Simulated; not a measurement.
Nd:
```yaml
crystal:
  lattice:
    - [3.24653, 0.00000, 0.00000]
    - [-1.62327, 2.81158, 0.00000]
    - [0.00000, 0.00000, 10.41936]
  atoms:
    - { symbol: Nd, position: [0.00000, 0.00000, 0.00000], spin: 3.6 }
    - { symbol: Nd, position: [0.00000, 0.00000, 0.50000], spin: 3.6 }
    - { symbol: Nd, position: [0.33333, 0.66667, 0.25000], spin: 3.6 }
    - { symbol: Nd, position: [0.66667, 0.33333, 0.75000], spin: 3.6 }
```

Relaxed with LDA. Special points in fractions of this cell's reciprocal vectors: Γ (0.000, 0.000, 0.000); M (0.500, 0.000, 0.000); K (0.333, 0.333, 0.000); A (0.000, 0.000, 0.500); L (0.500, 0.000, 0.500); H (0.333, 0.333, 0.500).

List the band energies nearest the Fermi level at these points for DFT-LDA with PAW potentials.

In eV from the Fermi level; about four levels below and three above (degenerate sets whole), none deeper than 8.9 eV; points with the same levels are listed once.

| k | below | above |
|---|---|---|
| Γ ↑ | -0.05 -0.05 -0.05 -0.01 -0.01 | 0.23 0.30 0.31 |
| M ↑ | -0.14 -0.09 -0.07 -0.06 | 0.05 0.15 0.17 |
| K ↑ | -0.23 -0.23 -0.23 -0.10 | 0.01 0.01 0.01 0.01 |
| A ↑ | -0.19 -0.19 -0.19 -0.19 | 0.12 0.12 0.12 0.12 |
| L ↑ | -0.13 -0.13 -0.11 -0.11 | 0.08 0.08 0.09 0.09 |
| H ↑ | -0.09 -0.09 -0.05 -0.05 | 0.15 0.15 0.22 0.22 |
| Γ ↓ | -2.81 -1.80 -1.31 -1.25 | 0.86 1.00 1.20 1.21 |
| M ↓ | -2.22 -1.70 -1.13 -0.56 | 0.16 0.23 1.01 |
| K ↓ | -1.10 -1.10 -0.54 -0.26 -0.26 | 1.22 1.33 1.33 |
| A ↓ | -2.08 -2.08 -1.59 -1.59 | 0.81 0.81 1.15 1.15 |
| L ↓ | -1.37 -1.37 -1.03 -1.03 | 0.94 0.94 1.56 1.56 |
| H ↓ | -1.42 -1.42 | 0.12 0.12 0.55 0.55 |

Space group P6_3/mmc (dhcp (α-La type)). The cell was relaxed with LDA under the symmetry of its start. Spin order of the final state: ferromagnetic, chosen from 3 collinear starts compared on coarse meshes (ties went to the first, and starts can fall back to one state), not a proven ground state. The volume lies over 15 % below that of the usual cell of this phase: another minimum, or an error of the functional. The 4f shell is in the valence, and the state reached may lie above the lowest one. No Hubbard U is applied. Scalar-relativistic: spin–orbit coupling is off unless named, which matters more the heavier the elements.

Potentials: the later of the program's two PAW sets.
